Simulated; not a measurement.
One crystal and one scan (frozen-phonon scan) at two levels, PBEsol (plane waves to 420 eV, PAW, scalar-relativistic) and PBE (plane waves to 420 eV, PAW, scalar-relativistic), each from its own relaxed cell and on its own mesh. The cell shown is that of PBEsol.

hypothetical Ag (diamond)

```
CELL_PARAMETERS angstrom
      0.00000     6.03827     6.03827
      3.01914     0.00000     3.01914
      3.01914     3.01914     0.00000
ATOMIC_POSITIONS crystal
  Ag 0.37500 0.75000 0.75000
  Ag 0.87500 0.75000 0.75000
  Ag 0.25000 0.50000 0.50000
  Ag 0.75000 0.50000 0.50000
```

A phonon eigenvector at L = (0.5, 0.0, 0.0) is frozen into this cell: atom i moves by Q times the vector below, so Q is the largest atomic displacement, in Å. The cell is held. It is one choice among 2 degenerate patterns. (q is in reciprocal vectors of the primitive cell; the cell shown is doubled to hold the pattern.)

```
atom       x       y       z
----  ------  ------  ------
Ag1   -0.285   0.520  -0.805
Ag2    0.285  -0.520   0.805
Ag3   -0.285   0.520  -0.805
Ag4    0.285  -0.520   0.805
```

Ag was placed on the diamond prototype; in this space group it isn't among the measured cells at hand, so it is a hypothetical phase, unless it forms under other conditions; the measured ambient cells at hand have space group No. 225. Ag was relaxed with its symmetry unable to fall. With partly filled bands, energies and forces of such displacements shift with the k mesh and the smearing. Percentages come from the unrounded values.

Results of PBEsol:

| Quantity | Result |
|---|---|
| Lattice constant a (Å) | 6.038 |
| Harmonic wavenumber from the curvature (finite differences) (cm⁻¹ (negative: imaginary)) | -38 |

### Question
What does PBE give for the same quantities?

### Answer
| quantity | PBE | PBEsol − PBE |
|---|---|---|
| Lattice constant a (Å) | 6.218 | -0.180 (-2.9 %) |
| Harmonic wavenumber from the curvature (finite differences) (cm⁻¹ (negative: imaginary)) | -31 | -7 (-22 %) |

PBEsol gives the lower value for: lattice constant a; harmonic wavenumber from the curvature.

(A displaced cell: forces are minus the slopes of the energy, force constants its curvatures, and phonons follow from these.)
